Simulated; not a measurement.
LiTaO$_{3}$:
```xyz
10
Lattice="2.5684 1.4829 4.6002 -2.5684 1.4829 4.6002 0.0000 -2.9657 4.6002" Properties=species:S:1:pos:R:3 pbc="T T T"
Li     0.0000     0.0000     3.9017
Li     0.0000     0.0000    10.8020
Ta     0.0000     0.0000    13.7967
Ta     0.0000     0.0000     6.8964
O      1.0036    -1.3191     7.8468
O     -1.6442    -0.2096     7.8468
O      0.6406     1.5287     7.8468
O     -0.6406    -1.4371     5.5467
O      1.5648     0.1638     5.5467
O     -0.9242     1.2733     5.5467
```

Relaxed with r²SCAN. Special points in fractions of this cell's reciprocal vectors: Γ (0.000, 0.000, 0.000); T (0.500, 0.500, 0.500); H2 (0.764, 0.236, 0.500); H0 (0.500, -0.236, 0.236); L (0.500, 0.000, 0.000); S0 (0.368, -0.368, 0.000); S2 (0.632, 0.000, 0.368); F (0.500, 0.000, 0.500).

Problem. List the band energies nearest the valence-band maximum at these points for DFT-r²SCAN with PAW potentials.

Solution. In eV from the valence-band maximum; about four levels below and three above (degenerate sets whole), none deeper than 8.9 eV; points with the same levels are listed once.

```csv
k,below,above
Γ,-0.52 -0.52 -0.37 -0.03 -0.03,4.35 4.35 4.69
T,-0.30 -0.30 -0.30 -0.30,5.73 5.73 5.99 5.99 5.99 5.99
H2,-0.69 -0.69 -0.32 -0.32,4.88 4.88 5.74 5.74
L,-0.35 -0.35 -0.25 -0.25,5.10 5.10 5.81 5.81
S0,-0.83 -0.51 -0.44 -0.15,4.52 5.05 5.71
F,-0.90 -0.58 -0.45 -0.26,4.41 5.02 5.62
```

Space group R3c. The cell was relaxed with r²SCAN under the symmetry of its start; of distortions, only those at the zone centre were tested. The run is not spin-polarised. Spin–orbit coupling is left out wherever it is not named.

Potentials: the later of the program's two PAW sets.
